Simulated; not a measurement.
BeS:
```yaml
crystal:
  lattice:
    - [3.42346, 0.00000, 0.00000]
    - [-1.71173, 2.96481, 0.00000]
    - [0.00000, 0.00000, 5.63990]
  atoms:
    - { symbol: Be, position: [0.66667, 0.33333, 0.99966] }
    - { symbol: Be, position: [0.33333, 0.66667, 0.49966] }
    - { symbol: S, position: [0.66667, 0.33333, 0.62554] }
    - { symbol: S, position: [0.33333, 0.66667, 0.12554] }
```

Relaxed with HSE06. Special points in fractions of this cell's reciprocal vectors: Γ (0.000, 0.000, 0.000); M (0.500, 0.000, 0.000); K (0.333, 0.333, 0.000); A (0.000, 0.000, 0.500); L (0.500, 0.000, 0.500); H (0.333, 0.333, 0.500).

**Question.** List the band energies nearest the valence-band maximum at these points for the unnamed program at the HSE06 level (PAW).

**Answer.** In eV from the valence-band maximum; about four levels below and three above (degenerate sets whole), none deeper than 8.9 eV; points with the same levels are listed once.

```csv
k,below,above
Γ,-1.25 -1.25 -0.16 0.00 0.00,6.25 6.63 6.63
M,-4.16 -2.93 -2.48 -1.21,5.04 6.35 7.49
K,-4.56 -4.56 -3.22 -3.22 -3.21,4.62 10.06 10.06
A,-0.68 -0.68 -0.68 -0.68,6.59 6.59 7.44 7.44 7.44 7.44
L,-2.20 -2.20 -2.17 -2.17,5.15 5.15 6.79 6.79
H,-4.47 -4.47 -1.75 -1.75,6.55 6.55 7.83 7.83
```

Space group P6_3mc (wurtzite). A made-up cell: these elements were put on the sites of a structure type; neither database checked (COD, Materials Project) lists it. COD files the formula under space group No. 216, so this cell is another polymorph or a model. Whether it is the stable phase at ambient conditions was not checked. The HSE06 relaxation kept the symmetry of its start; its stability against distortions is not shown here. The hybrid was solved on a coarse mesh, the path and, where they were found, the r²SCAN edge points; its band edges are the extreme levels among these.

Potentials: the later of the program's two PAW sets.
